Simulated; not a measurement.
The relaxed structure here is a generated cell of WSe2: the first start was made by a random draw of sites in a space group, and the end was not matched to a known phase here, so it may be hypothetical. Known forms of WSe2 include space group No. 194.

A relaxed structure of WSe2. All values below come from PBE (plane waves to 420 eV, PAW, scalar-relativistic).

```
CELL_PARAMETERS angstrom
      4.42226     0.00000     0.00000
      0.00000     4.42226     0.00000
      0.00000     0.00000     6.29003
ATOMIC_POSITIONS crystal
  Se 0.50000 0.00000 0.72723
  Se 0.50000 0.00000 0.22723
  Se 0.00000 0.50000 0.77277
  Se 0.00000 0.50000 0.27277
  W  0.00000 0.00000 0.50000
  W  0.50000 0.50000 0.00000
```

### Question
Determine the symmetry and give the standard cell with its independent sites.

### Answer
Space group P4₂/nmc, origin choice 1 (No. 137); a = 4.4223 Å, b = 4.4223 Å, c = 6.2900 Å, α = 90.00°, β = 90.00°, γ = 90.00°

```tsv
atom	site	symmetry	x	y	z
Se	4d	2mm.	0.5000	0.0000	0.2272
W	2b	-4m2	0.0000	0.0000	0.5000
```

### Question
Give the shortest distances between elements (the closest pairs, up to four, under 3.6 Å).

### Answer
Se–W 2.63 Å; Se–Se 3.14 Å.

```json
{
  "volume_per_atom": "20.50 Å³",
  "band_gap": "zero (metallic)",
  "Density of states at the Fermi level": "about 0.57 states/eV/atom (0.05 eV Fermi–Dirac broadening, 11×11×8 k-mesh)",
  "magnetic_moment": "net 0.57 μB/atom, ferromagnetic"
}
```

Spin state reached: ferromagnetic (net 0.57 μB/atom); other spin orders were not run from this start.

The run could not lose the symmetry of its start, so the end can be a saddle point.
